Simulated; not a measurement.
A plane-wave DFT run (scalar-relativistic PAW potentials unless the input names others): input and command.

```yaml
crystal:
  lattice:
    - [4.8187411088, 0.0, 0.0]
    - [-2.4093705544, 4.1731522145, 0.0]
    - [0.0, 0.0, 6.3070233573]
  atoms:
    - { symbol: Cd, position: [0.6666666667, 0.3333333333, 0.0] }
    - { symbol: Cd, position: [0.3333333333, 0.6666666667, 0.0] }
    - { symbol: C, position: [0.3249340433, 0.1624670217, 0.5] }
    - { symbol: C, position: [0.8375329783, 0.1624670217, 0.5] }
    - { symbol: C, position: [0.1624670217, 0.3249340433, 0.5] }
    - { symbol: C, position: [0.8375329783, 0.6750659567, 0.5] }
    - { symbol: C, position: [0.1624670217, 0.8375329783, 0.5] }
    - { symbol: C, position: [0.6750659567, 0.8375329783, 0.5] }
basis:
  ecutwfc: 420
kpoints:
  mp_grid: { grid: [12, 12, 6] }
hamiltonian:
  xc: pbe
scf:
  occupations: { method: gaussian, width: 0.1 }
  max_iter: 80
output:
  forces: true
  eigenvalues: true
  stress: true
total_charge: -4
```

```bash
dft run input.yaml --threads 1 --pin off --max-ram 2560MiB --backend cpu --events-out ev --progress --plain --runs-dir out
```

Abridged log:
```
Basis set: ecut = 420 eV, 2469 PW (Γ), exchange–correlation on 72×72×90 points (8 copies of the dense FFT grid, shifted against one another)
Bands: 42, of which v1, the nominal top of the filled ones, is band 34 counted from 1 (33 counted from 0)
Symmetry: 24 space group operations
k-points: 76 of 864
SCF iter   1: F=—  HF=-18045.963508 eV  |F-HF|=—  |Δ(HF+E_count)|=         —  Δρ=6.13e-1  dr2=8.80e2  ethr=1.77e-3  ⟨swp⟩=7.2  Hψ=13175  notcnv=0
SCF iter   2: F=—  HF=-18030.476364 eV  |F-HF|=—  |Δ(HF+E_count)|=    1.55e1  Δρ=4.10e-1  dr2=1.78e2  ethr=1.77e-3  ⟨swp⟩=8.2  Hψ=17627  notcnv=0  defer=152
SCF iter   3: F=—  HF=-17980.401306 eV  |F-HF|=—  |Δ(HF+E_count)|=    5.01e1  Δρ=1.44e-1  dr2=3.72e1  ethr=1.77e-3  ⟨swp⟩=6.0  Hψ=10899  notcnv=0  defer=130
SCF iter   4: F=—  HF=-17974.109313 eV  |F-HF|=—  |Δ(HF+E_count)|=    6.29e0  Δρ=5.99e-2  dr2=8.31e0  ethr=1.77e-3  ⟨swp⟩=4.4  Hψ=7853  notcnv=0  defer=126
SCF iter   5: F=—  HF=-17972.504523 eV  |F-HF|=—  |Δ(HF+E_count)|=    1.60e0  Δρ=2.30e-2  dr2=9.35e-1  ethr=1.77e-3  ⟨swp⟩=3.3  Hψ=6396  notcnv=0  defer=137
SCF iter   6: F=—  HF=-17972.247644 eV  |F-HF|=—  |Δ(HF+E_count)|=   2.57e-1  Δρ=4.05e-3  dr2=3.07e-2  ethr=1.38e-3  ⟨swp⟩=2.8  Hψ=5695  notcnv=0  defer=129
SCF iter   7: F=—  HF=-17972.246567 eV  |F-HF|=—  |Δ(HF+E_count)|=   1.08e-3  Δρ=3.38e-3  dr2=2.02e-2  ethr=4.52e-5  ⟨swp⟩=2.2  Hψ=5746  notcnv=0  defer=127
SCF iter   8: F=—  HF=-17972.241781 eV  |F-HF|=—  |Δ(HF+E_count)|=   4.79e-3  Δρ=9.96e-4  dr2=2.25e-3  ethr=2.97e-5  ⟨swp⟩=2.0  Hψ=4244  notcnv=0  defer=127
SCF iter   9: F=—  HF=-17972.241195 eV  |F-HF|=—  |Δ(HF+E_count)|=   5.86e-4  Δρ=9.16e-5  dr2=2.66e-5  ethr=3.30e-6  ⟨swp⟩=2.0  Hψ=4666  notcnv=0  defer=127
SCF iter  10: F=—  HF=-17972.241183 eV  |F-HF|=—  |Δ(HF+E_count)|=   1.25e-5  Δρ=2.70e-5  dr2=1.61e-6  ethr=3.91e-8  ⟨swp⟩=2.1  Hψ=4901  notcnv=0  defer=126
SCF iter  11: F=—  HF=-17972.241182 eV  |F-HF|=—  |Δ(HF+E_count)|=   4.39e-7  Δρ=9.16e-6  dr2=1.16e-7  ethr=2.36e-9  ⟨swp⟩=2.0  Hψ=4834  notcnv=0  defer=126
SCF iter  12: F=-17972.241182 eV  HF=-17972.241182 eV  |F-HF|=5.97e-10  |Δ(HF+E_count)|=   3.31e-9  Δρ=1.12e-6  dr2=1.81e-9  ethr=1.47e-10  ⟨swp⟩=11.8  Hψ=15935  notcnv=0
SCF 1 converged in 12 iterations: F = -17972.241182 eV  dr2 = 1.81e-9
SCF converged after 12 iterations
Free energy (F): -17972.241182 eV
Harris-Foulkes:  -17972.241182 eV  (|F-HF|=5.97e-10)
Internal energy: -17972.222862 eV  (E = F + TS)
E sigma→0 (E₀):  -17972.232022 eV
Entropy (-TS):   -0.018320 eV (-2.290 meV/atom)
Fermi energy:    8.205788 eV
--- Forces (eV/Å), atoms counted from 1 ---
  atom   1  Cd     0.00000000     0.00000000     0.00000000
  atom   2  Cd     0.00000000     0.00000000     0.00000000
  atom   3  C     -0.95974566    -0.55410941     0.00000000
  atom   4  C      0.95974566    -0.55410941     0.00000000
  atom   5  C      0.00000000    -1.10821883     0.00000000
  atom   6  C      0.00000000     1.10821883     0.00000000
  atom   7  C     -0.95974566     0.55410941     0.00000000
  atom   8  C      0.95974566     0.55410941     0.00000000
--- Stress (GPa, compression-positive) ---
        2.266766       0.000000       0.000000
        0.000000       2.266766       0.000000
        0.000000       0.000000      -4.880501
  P = ⅓ Tr σ = -0.1157 GPa (-1.157 kbar)
```

Task: Find the fault.

Result: The fault is a net charge on a solid that should be neutral, 4 electrons a cell too many, offset by a uniform background, so that energy and pressure hang on that convention (total_charge: not typed → -4, the first being the value of the sound run). Setting it back cures it. The run converged all the same, with a total energy on another zero, pressure -0.12 GPa (with the neutralising background of the charged cell), largest force 1.108 eV/Å, no gap on the mesh, so convergence alone doesn't show that an input is right. A reference run on usual settings, whose relaxation ended at this geometry, converged, and the end of its own relaxation has pressure 0.01 GPa, largest force 0.001 eV/Å, no gap on the mesh.

It took 44 s on 1 thread of Arm Neoverse V1 (shared host), peak memory 0.54 GiB.